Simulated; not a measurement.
# Two-dimensional W2CO2, first-principles data

W₂CO₂:
```xyz
5
Lattice="2.8798 0.0000 0.0000 -1.4399 2.4940 0.0000 0.0000 0.0000 37.0000" Properties=species:S:1:pos:R:3 pbc="T T F"
O      0.0000     0.0000    15.8735
W      1.4399     0.8313    17.1025
C      0.0000     0.0000    18.5000
W      0.0000     1.6627    19.8975
O      0.0000     0.0000    21.1265
```
The layer is periodic in x and y and isolated along z.

Method: plane-wave PAW PBE. Lattice and atoms are relaxed at this level; other levels are named.

Structure:

```json
{
 "In-plane lattice": "a = 2.880 Å",
 "distance_between_the_outermost_nuclei": "5.25 Å"
}
```

Electronic structure:

```json
{
  "electronic_character": "metallic",
  "work_function": "6.94 eV",
  "Gap with spin–orbit coupling": "about 0.21 eV on the mesh and path"
}
```

Phonons:

```json
{
 "highest_zone_centre_frequency": "780 cm⁻¹",
 "Dynamical stability at Γ": "no clearly imaginary mode"
}
```

Space group P-3m1 (M2XT2 MXene (hcp sites)-type). The layer was typed in or built on a layer type; whether it exists free-standing was not checked. The cell was relaxed with PBE under the symmetry of its start. The run is not spin-polarised. No Hubbard U is applied. As this level gives no gap, phonon frequencies hold no LO–TO term and depend on the k-mesh and smearing (Fermi–Dirac, 0.1 eV here). Spin–orbit coupling is left out wherever it is not named.

Potentials: the later of the program's two PAW sets.
